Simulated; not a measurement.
Relaxed-ion elastic tensor of Zn₄Te₃S in space group P-4m2 (No. 115; Pearson symbol tP8) in GPa (Voigt order), DFT-PBEsol with PAW potentials; density 5.50 g/cm³, 25.54 Å³ per atom.

```
97.3  26.5  44.3   0.0   0.0   0.0
26.5  97.3  44.3   0.0   0.0   0.0
44.3  44.3  75.3   0.0   0.0   0.0
 0.0   0.0   0.0  33.9   0.0   0.0
 0.0   0.0   0.0   0.0  33.9   0.0
 0.0   0.0   0.0   0.0   0.0  17.0
```

**Question.** Is the crystal mechanically stable?

**Answer.** Yes: the smallest eigenvalue of C is 17.0 GPa.

**Question.** Work out the Voigt, Reuss and Hill averages.

**Answer.** K_V = 55.6, K_R = 55.5, K_H = 55.5; G_V = 27.3, G_R = 24.1, G_H = 25.7 GPa.

**Question.** Give Young's modulus, Poisson's ratio, Pugh's ratio and the universal anisotropy index.

**Answer.** E = 9KG/(3K + G) = 66.7 GPa; ν = 0.30; K/G = 2.16 (ductile by the Pugh limit of 1.75); A_U = 5G_V/G_R + K_V/K_R − 6 = 0.67.

**Question.** Estimate the sound speeds and the Debye temperature.

**Answer.** v_l = √((K + 4G/3)/ρ) = 4040 m/s, v_t = √(G/ρ) = 2160 m/s, mean 2410 m/s; Θ = (h/k)(3n/4πV)^(1/3) v_m = 244 K.

**Question.** How much does each axis shrink under pressure?

**Answer.** Linear compressibilities β_i = Σ_j S_ij (j = 1 to 3): x 5.7, y 5.7, z 6.5 per TPa.

The start of the workflow was typed in or built on a structure type; neither database checked (COD, Materials Project) lists it. Whether it is the stable phase at ambient conditions was not checked. The PBEsol relaxation kept the symmetry of its start; its stability against distortions is not shown here. Scalar-relativistic: spin–orbit coupling is off unless named, which matters more the heavier the elements.

Potentials: the earlier of the program's two PAW sets. The files were generated under PBE; for other functionals the program regenerates the frozen cores, and for LDA and PBEsol the local potential too.
